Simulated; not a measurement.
Si3Mo: balancing the decomposition

The calculation used DFT PBE, scalar-relativistic, plane waves, PAW. All cells share a 420 eV cutoff and Γ-centred k meshes spaced at most about 0.3 Å⁻¹ (about 0.25 or finer for metals, 2π included). No spin polarisation.

Energies over the elements count from the elements' standard structures at the same level, with no fitted energy shifts.

All energies are static (0 K, no zero-point motion).

A trial structure of Si3Mo (reached from: a relaxed cell, shaken at random and relaxed again; relaxed: space group Cmc2_1 (No. 36), a = 7.821 Å, b = 5.010 Å, c = 5.899 Å) has a formation energy of -0.071 eV/atom. It holds Si–Si bonds in all directions (shortest 2.54 Å). At its composition the lowest mixture among the elements and 5 reference phases computed alike (others may be missing) consists of these:

| phase | source | ΔE_f (eV/atom) |
| --- | --- | --- |
| Si (solid) | element | -0.001 |
| Si2Mo (I4/mmm) | COD | -0.494 |

The lowest database cell of Si (-0.001) lies slightly below the reference, hence the non-zero entry.

Question: Write the balanced decomposition and find its energy per atom, per formula unit and per mole of formula units.

Answer: Balancing Si and Mo gives Si3Mo → Si + Si2Mo. The left side holds 4 atoms, and the products take 1/4 (Si) and 3/4 (Si2Mo) of them. The mixture therefore lies at 1/4 × (-0.001) + 3/4 × (-0.494) = -0.371 eV/atom. The reaction energy is -0.371 − (-0.071) = -0.300 eV/atom. Times 4 atoms that is -1.200 eV per Si3Mo, and times 96.485 it is -116 kJ per mole of Si3Mo. Decomposition is downhill, so the trial structure is unstable against this mixture.
